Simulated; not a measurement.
Lu:
```
Lu
1.0
    1.66912     0.96367     7.97054
   -1.66912     0.96367     7.97054
    0.00000    -1.92734     7.97054
Lu
3
Cartesian
  0.00000   0.00000   0.00000
  0.00000   0.00000  18.60206
  0.00000   0.00000   5.30957
```

Relaxed with LDA. Special points in fractions of this cell's reciprocal vectors: Γ (0.000, 0.000, 0.000); T (0.500, 0.500, 0.500); H2 (0.824, 0.176, 0.500); H0 (0.500, -0.176, 0.176); L (0.500, 0.000, 0.000); S0 (0.338, -0.338, 0.000); S2 (0.662, 0.000, 0.338); F (0.500, 0.000, 0.500).

List the band energies nearest the Fermi level at these points for the unnamed program at the LDA level (PAW).

In eV from the Fermi level; about four levels below and three above (degenerate sets whole), none deeper than 8.9 eV; points with the same levels are listed once.

```json
[
 {"k": "Γ", "below": "-4.66 -4.66 -3.60 -3.57", "above": "0.73 0.80 2.00 2.00"},
 {"k": "T", "below": "-4.69 -4.69 -4.66 -4.66 -2.75", "above": "1.04 1.68 1.69"},
 {"k": "H2", "below": "-0.84 -0.78 -0.55 -0.48", "above": "0.62 0.92 1.17"},
 {"k": "L", "below": "-2.15 -1.81 -0.67 -0.56", "above": "0.23 1.28 1.89"},
 {"k": "S0", "below": "-0.82 -0.79 -0.55 -0.54", "above": "0.65 0.86 1.17"},
 {"k": "F", "below": "-2.21 -1.86 -1.00 -0.10", "above": "0.32 1.57 1.81"}
]
```

Space group R-3m (9R (Sm type)). The workflow started from a Materials Project entry (that database holds measured and hypothetical structures alike); the Crystallography Open Database copy checked does not list it. It is not the phase usual at ambient conditions (space group No. 194). The cell was relaxed with LDA under the symmetry of its start; whether a distortion lowers the energy is not shown. The workflow began spin-polarised and lost its moments. Spin–orbit coupling is left out wherever it is not named.

Potentials: the later of the program's two PAW sets.
